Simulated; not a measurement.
A calculation with the unnamed code. Plane-wave DFT: natural occupations of the f shells on orthogonalised atomic orbitals at the end of the run, rising, by spin; atoms or cell relaxed as the task says.

```
cell
1.0
    -3.9851    3.9851    0.0000
    -3.9851   -3.9851    0.0000
     0.0000    0.0000    8.7176
Eu Pr Mn P F
4 1 3 4 4
Direct
  0.2500 0.2500 0.1687
  0.7500 0.7500 0.1687
  0.7500 0.2500 0.8313
  0.2500 0.7500 0.8313
  0.4926 0.5024 0.4995
  0.0000 0.0000 0.5000
  0.4961 0.0015 0.4979
  0.9923 0.5040 0.4992
  0.7509 0.2559 0.3373
  0.2466 0.7477 0.3442
  0.2527 0.2491 0.6613
  0.7587 0.7519 0.6601
  0.5000 0.5000 0.0000
  0.0000 0.0000 0.0000
  0.5000 0.0000 0.0000
  0.0000 0.5000 0.0000
```

Starting moments (μB): Eu number 1 7.28, Eu number 2 7.28, Eu number 3 7.28, Eu number 4 7.28, Pr 2, Mn number 1 3.84, Mn number 2 3.84, Mn number 3 3.84; others 0.

- cell charge: 0 e
- spin: collinear
- scf start: searched state
- lower state search: off
- functional: r2SCAN
- wave cutoff: 500 eV
- k mesh: 4, 4, 3
- k shift: 0.5, 0.5, 0 mesh steps
- gaussian smearing: 0.05 eV
- task: relax atoms

Question: How are the f shells occupied at the end?

Answer: 

```csv
shell atom,shell element,shell spin,shell occupation 1 (e),shell occupation 2 (e),shell occupation 3 (e),shell occupation 4 (e),shell occupation 5 (e),shell occupation 6 (e),shell occupation 7 (e)
1,Eu,up,0.9,0.97,0.98,0.98,0.99,0.99,0.99
1,Eu,down,0,0,0,0.01,0.01,0.01,0.01
2,Eu,up,0.9,0.97,0.98,0.98,0.99,0.99,0.99
2,Eu,down,0,0,0,0.01,0.01,0.01,0.01
3,Eu,up,0.88,0.97,0.98,0.98,0.99,0.99,0.99
3,Eu,down,0,0,0,0.01,0.01,0.01,0.01
4,Eu,up,0.88,0.97,0.98,0.98,0.99,0.99,0.99
4,Eu,down,0,0,0,0.01,0.01,0.01,0.01
5,Pr,up,0.04,0.04,0.06,0.08,0.12,0.93,0.96
5,Pr,down,0.02,0.02,0.02,0.02,0.03,0.03,0.03
```

Caveats: 4f shell without a U, which puts 4f levels too near the Fermi level; the moment set at the start was not kept; occupations loosely converged; open f or d shells may hold a state above the lowest; the supercell is small; state may not be the lowest; a known weakness of the program can leave open 4f or 5f shells on a higher state.

The r2SCAN relaxation behind this (16 atoms in its input) took 10 min (wall time) on 8 threads of AMD EPYC 9R45 (Zen 5), with a peak memory of 6.5 GiB. Launch command: `dft run input.yaml --threads 8 --pin off --max-ram 14336MiB --backend cpu --events-out ev --progress --plain --runs-dir out`. The host was shared with other jobs. The program was a development build.
